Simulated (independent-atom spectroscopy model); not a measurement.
MgBe₁₃: X-ray fluorescence

Material: MgBe₁₃, density 1.825 g/cm³ (from a DFT-relaxed cell). Simulated primary fluorescence of a thick homogeneous sample (Sherman equation, xraylib cascade cross sections); no secondary enhancement or detector response. Only a fixed set of main lines is modelled (Kα, Kβ; from Sc Lℓ, Lη, Lα, Lβ1-4,6,15, Lγ1-3; from Gd Mα and Mβ, which are rough), and Siegbahn partners within 80 eV are merged at their weighted mean. Lines under 1 keV or 0.3 % are left out.

Conditions: 59.54 keV photons, incidence 30°, take-off 60° from the surface.

| energy (keV) | assignment | relative intensity | depth (μm) |
| --- | --- | --- | --- |
| 1.254 | Mg Kα1,2 | 100.0 | 14 |

The depth is the 1/e sampling depth of each line in this geometry.

No peak is listed for Be: its lines are not excited, lie outside the range or fall under the cut.
